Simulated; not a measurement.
Infrared lines of transverse zone-centre modes from the unnamed program at the PBEsol level (PAW):

```
ω (cm⁻¹)  relative intensity
--------  ------------------
185                      8.7
247                       70
275                       38
324                       51
327                      100
```

### Question
Which compound is it?
A. BeCdS2, P3m1 (Cd on 1b, S on 1b, Be on 1c, S on 1c)
B. CdO, rock salt
C. MgTiNO, P4/mmm (Ti on 1a, N on 1c, Mg on 1d, O on 1b)
D. MgCdS2, P3m1 (Cd on 1b, S on 1b, Mg on 1c, S on 1c)

### Answer
D, MgCdS2, P3m1 (Cd on 1b, S on 1b, Mg on 1c, S on 1c)

The start of the workflow was typed in or built on a structure type; neither database checked (COD, Materials Project) lists it. Its standing as an ambient phase is unchecked. Symmetry was held in the PBEsol relaxation; whether a distortion lowers the energy is not shown. The volume moved by 22 % from the start of the relaxation.

Potentials: the earlier of the program's two PAW sets. The files were generated under PBE; for other functionals the program regenerates the frozen cores, and for LDA and PBEsol the local potential too.
